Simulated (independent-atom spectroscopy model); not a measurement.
Model calculation of the angle-resolved photoelectron peak ratio of a uniform film on a substrate, with effective attenuation lengths from TPP-2M inelastic mean free paths (nominal band gaps) corrected for elastic scattering by the single-scattering albedo, Dirac-Hartree-Slater cross sections, magic-angle geometry in the dipole approximation. Angles are from the surface normal. Film Cu (8.23 g/cm³) on Si (2.33 g/cm³), photon energy 1486.7 eV, peaks Cu 2p3/2 (film) and Si 2s (substrate).

Attenuation lengths: 0.780 nm for the film peak in the film, 1.63 nm for the substrate peak in the film and 2.75 nm in the substrate.

Question: The model is R = R∞·[1 − exp(−d/(L_f cos θ))]/exp(−d/(L_s cos θ)), with L_f and L_s the lengths of the film and substrate peaks in the film, and R∞ = 7.710 the ratio of the two bulk signals. How thick is the film?

```csv
emission angle (°),film/substrate ratio
0,26.1
10,26.7
20,28.7
30,32.7
40,40.3
45,46.7
50,56.5
55,72.4
```

Answer: d = 2.1 nm. At normal emission 1 − exp(−d/L_f) = 0.932 and exp(−d/L_s) = 0.275, which gives R ≈ 26.1.
